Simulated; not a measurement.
VO$_{2}$:
```
VO2
1.0
    9.26263     0.00000     0.00000
    0.00000     2.81114     0.00000
    0.00000     0.00000     4.80362
V O
4 8
Direct
  0.63706   0.25000   0.41598
  0.36294   0.75000   0.58402
  0.86294   0.75000   0.91598
  0.13706   0.25000   0.08402
  0.52197   0.75000   0.28726
  0.47803   0.25000   0.71274
  0.97803   0.25000   0.78726
  0.02197   0.75000   0.21274
  0.23145   0.75000   0.87012
  0.76855   0.25000   0.12988
  0.26855   0.25000   0.37012
  0.73145   0.75000   0.62988
```
The run is spin-polarised; directions of the spins, atom by atom: ↑ ↑ ↑ ↑ 0 0 0 0 0 0 0 0.

Relaxed with PBEsol. Special points in fractions of this cell's reciprocal vectors: Γ (0.000, 0.000, 0.000); X (0.500, 0.000, 0.000); S (0.500, 0.500, 0.000); Y (0.000, 0.500, 0.000); Z (0.000, 0.000, 0.500); U (0.500, 0.000, 0.500); R (0.500, 0.500, 0.500); T (0.000, 0.500, 0.500).

Task: List the band energies nearest the Fermi level at these points for the unnamed program at the PBEsol level (PAW).

Result: In eV from the Fermi level; about four levels below and three above (degenerate sets whole), none deeper than 8.9 eV; points with the same levels are listed once.

| k | below | above |
|---|---|---|
| Γ ↑ | -0.04 -0.01 -0.01 -0.01 | 0.40 0.54 0.79 |
| X ↑ | -0.28 -0.28 -0.06 -0.06 | 0.28 0.28 0.60 0.60 |
| S ↑ | -0.27 -0.27 -0.27 -0.27 | 0.58 0.58 0.58 0.58 |
| Y ↑ | -0.46 -0.46 -0.13 -0.13 | 0.58 0.58 0.59 0.59 |
| Z ↑ | -0.18 -0.18 -0.07 -0.07 | 0.38 0.38 0.86 0.86 |
| U ↑ | -0.33 -0.33 -0.26 -0.26 | 0.14 0.14 0.17 0.17 |
| R ↑ | -0.11 -0.11 -0.11 -0.11 | 0.51 0.51 0.51 0.51 |
| T ↑ | -0.17 -0.17 -0.07 -0.07 | 0.50 0.50 0.59 0.59 |
| Γ ↓ | -2.70 -2.31 -2.29 -2.24 | 0.37 0.62 0.72 |
| X ↓ | -2.64 -2.64 -2.54 -2.54 | 0.59 0.59 0.79 0.79 |
| S ↓ | -3.39 -3.39 -3.39 -3.39 | 0.73 0.73 0.73 0.73 |
| Y ↓ | -3.63 -3.63 -3.23 -3.23 | 0.62 0.62 0.80 0.80 |
| Z ↓ | -2.86 -2.86 -2.82 -2.82 | 0.64 0.64 0.72 0.72 |
| U ↓ | -2.85 -2.85 -2.50 -2.50 | 0.62 0.62 0.64 0.64 |
| R ↓ | -2.99 -2.99 -2.99 -2.99 | 0.88 0.88 0.88 0.88 |
| T ↓ | -3.05 -3.05 -2.93 -2.93 | 0.84 0.84 0.89 0.89 |

Space group Pnma. The workflow started from a Materials Project entry (that database holds measured and hypothetical structures alike); the Crystallography Open Database copy checked does not list it. COD files the formula under space group No. 10, 12, 14, 136. Its standing as an ambient phase is unchecked. The cell was relaxed with PBEsol under the symmetry of its start; whether a distortion lowers the energy is not shown. Spin order of the final state: ferromagnetic, chosen from 4 collinear starts compared on coarse meshes (ties went to the first, and starts can fall back to one state), not a proven ground state. No Hubbard U is applied. The compound may be a true metal, but semilocal functionals without U, or a wrong spin order, can also close a gap.

Potentials: the earlier of the program's two PAW sets. The files were generated under PBE; for other functionals the program regenerates the frozen cores, and for LDA and PBEsol the local potential too.
